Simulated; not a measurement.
Polymorphs of SnSe, each relaxed with r²SCAN+D4 (plane waves, PAW):

A: Pnma
a = 11.673 Å, b = 4.123 Å, c = 4.650 Å, α = β = γ = 90.00°

```csv
atom,site,symmetry,x,y,z
Sn,4c,.m.,0.1209,0.2500,0.1229
Se,4c,.m.,0.3528,0.2500,0.0145
```

B: rock salt (Fm-3m)
a = 5.9936 Å, b = 5.9936 Å, c = 5.9936 Å, α = 90.00°, β = 90.00°, γ = 90.00°

```csv
atom,site,symmetry,x,y,z
Sn,4a,m-3m,0.0000,0.0000,0.0000
Se,4b,m-3m,0.5000,0.5000,0.5000
```

C: Cmcm
a = 3.8744 Å, b = 11.5820 Å, c = 6.0493 Å, α = β = γ = 90.00°

```csv
atom,site,symmetry,x,y,z
Sn,4c,m2m,0.0000,0.1557,0.7500
Se,4c,m2m,0.0000,0.1812,0.2500
```

**Question.** Put the candidates in order of energy per atom at 0 K, lowest first, for r²SCAN+D4.

**Answer.** A (+0 meV/atom), B (+53 meV/atom), C (+117 meV/atom)

**Question.** Give each one's gap.

**Answer.** A 0.98 eV; B no gap; C 0.55 eV.

Not the usual ambient phase: B; C. Unstable at this level: C. All cells were relaxed under the symmetry of their starts (and spin orders); stability against distortions was not tested throughout. Spin–orbit coupling is left out wherever it is not named.

Energies hold the estimated change up to a 700 eV cutoff; steps of a few meV lie near the error of the meshes.

Potentials: the later of the program's two PAW sets.
